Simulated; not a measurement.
**Sn4F: from a guess to a relaxed structure**

These are results of an electronic-structure code, DFT PBE, scalar-relativistic, plane waves, PAW, not measurements. Cutoff 420 eV, Gaussian smearing, Γ-centred meshes. Cell and atoms relax first on a coarse mesh and then on a finer one. In between, the cell is made exact in the group found at 0.06 Å. In metals the finer mesh still leaves noise of several meV/atom or more. The steps can't lower the symmetry of their start. No spin polarisation.

A trial structure of Sn4F was built thus: species swapped into a database cell of SiF4 (I-43m, No. 217), with F on the Si sites and Sn on the F sites. Lengths were set from tabulated atomic sizes, so they are only a guess.

```xyz
5
Lattice="-3.4156 3.4156 3.4156 3.4156 -3.4156 3.4156 3.4156 3.4156 -3.4156" Properties=species:S:1:pos:R:3 pbc="T T T"
Sn    1.1750    1.1750    1.1750
Sn   -2.2406    2.2406    2.2406
Sn    2.2406    2.2406   -2.2406
Sn    2.2406   -2.2406    2.2406
F     0.0000    0.0000    0.0000
```

The zero of energy is the elements' standard structures at the same level (F₂ as a molecule); no fitted shifts are applied. The references include grey tin.

Question: What does it relax into?

Answer: The symmetry goes from I-43m (No. 217) to Im-3m (No. 229). The volume per atom shrinks by 18.7 %, from 31.9 to 25.9 Å³. The shortest distance goes from 2.04 Å (Sn–F) to 2.76 Å (Sn–F). The energy falls by about 0.90 eV/atom (the start's value is from the coarse mesh). The end is written in a standard setting, so origin, axes and order of atoms can differ from the start's. Conventional cell: a = 6.376 Å. 

```
Sn F
1.0
    -3.18800    3.18800    3.18800
     3.18800   -3.18800    3.18800
     3.18800    3.18800   -3.18800
Sn F
4 1
Direct
  0.50000 0.50000 0.50000
  0.50000 0.00000 0.00000
  0.00000 0.00000 0.50000
  0.00000 0.50000 0.00000
  0.00000 0.00000 0.00000
```

Question: Give its energy and gap.

Answer: The formation energy is −0.30 eV/atom. The gap on the 8×8×8 mesh of the 5-atom cell is 0 eV (a metal).

The last run used Gaussian smearing of 0.10 eV. The cell is a metal run without spin; a magnetic state may lie lower. Symmetry constrained the relaxation, so the result can be a saddle point. In all, the 3 runs took 84 s on 1 thread of Intel(R) Xeon(R) Processor @ 2.70GHz (shared host). Another cell of Sn4F relaxed alike, in P2_1/c, lies 170 meV/atom lower, so this cell isn't the stable form at this level.
